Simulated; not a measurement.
**ScF2: rattling a relaxed structure**

The structure comes from a proposed guess, relaxed at this level; another structure or a mixture of phases may lie lower.

The calculation used DFT PBE, scalar-relativistic, plane waves, PAW. Settings: cutoff 420 eV, Γ-centred mesh 6×6×10 on the computed 6-atom cell, Gaussian smearing of 0.10 eV; no spin polarisation.

The cell below (6 atoms, space group P4_2/mnm (No. 136)) is relaxed within its symmetry.

```yaml
crystal:
  lattice:
    - [5.40272, 0.00000, 0.00000]
    - [0.00000, 5.40272, 0.00000]
    - [0.00000, 0.00000, 2.88058]
  atoms:
    - { symbol: Sc, position: [0.50000, 0.50000, 0.00000] }
    - { symbol: Sc, position: [0.00000, 0.00000, 0.50000] }
    - { symbol: F, position: [0.77655, 0.22345, 0.00000] }
    - { symbol: F, position: [0.72345, 0.72345, 0.50000] }
    - { symbol: F, position: [0.22345, 0.77655, 0.00000] }
    - { symbol: F, position: [0.27655, 0.27655, 0.50000] }
```

For the test a repeat of it with 12 atoms (edges 2.88, 5.40, 10.81 Å) was strained at random (σ = 1.5 % a component), the atoms were moved at random (σ = 0.05 Å), and all was relaxed again on a coarse 8×4×2 mesh (in the run’s order of axes) with 0.20 eV smearing, with no symmetry imposed.

Q: What happens?

A: It returns, within 1 meV/atom of the unmoved cell on that mesh and with the same symmetry when read at 0.1 Å (Pnnm at 0.01 Å, so small strains and shifts remain). So it is stable against the distortions that fit this cell and that this random move excites. Modes that don't fit the cell aren't tested.

Wall-clock times, where recorded: PBE single point (12 atoms), 13 s; PBE cell relaxation (2 runs, 6 to 12 atoms), 55 s to 2.6 min each. They ran on one thread of Intel Xeon Platinum 8375C (Ice Lake). Launch command: `dft run input.yaml --threads 1 --pin off --max-ram 2560MiB --backend cpu --events-out ev --progress --plain --runs-dir out`. The times give a sense of scale, and aren't a controlled comparison. The hosts were shared, so the times are rough. The program was a development build.
